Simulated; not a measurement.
ScAl2 (MoSi2 or CaC2 type), relaxed with r²SCAN (plane waves, PAW): a = 3.1372 Å, b = 3.1372 Å, c = 11.1319 Å, α = 90.00°, β = 90.00°, γ = 90.00°.

| Quantity | Value |
|---|---|
| ΔH_f (eV/atom) | -0.27 |
| B₀ by P(V) fit (GPa) | 80.3 |

### Question
The same phase is relaxed and computed with PBEsol in the same code. What are the cell and these values now?

### Answer
a = 3.1176 Å, b = 3.1176 Å, c = 11.1335 Å, α = 90.00°, β = 90.00°, γ = 90.00°.

- ΔH_f (eV/atom): -0.26
- B₀ by P(V) fit (GPa): 78.7

Constructed cells (a structure type filled with these elements, in neither database checked): ScAl2, MoSi2 or CaC2 type. All cells were relaxed under the symmetry of their starts (and spin orders); stability against distortions was not tested throughout. Named crystals with no word on spin ran without spin polarisation.

Potentials: the earlier of the program's two PAW sets. The files were generated under PBE; for other functionals the program regenerates the frozen cores, and for LDA and PBEsol the local potential too.

The program is a plane-wave DFT code.

Formation energies count from the lowest solids of the elements computed at the same level, not from gases.
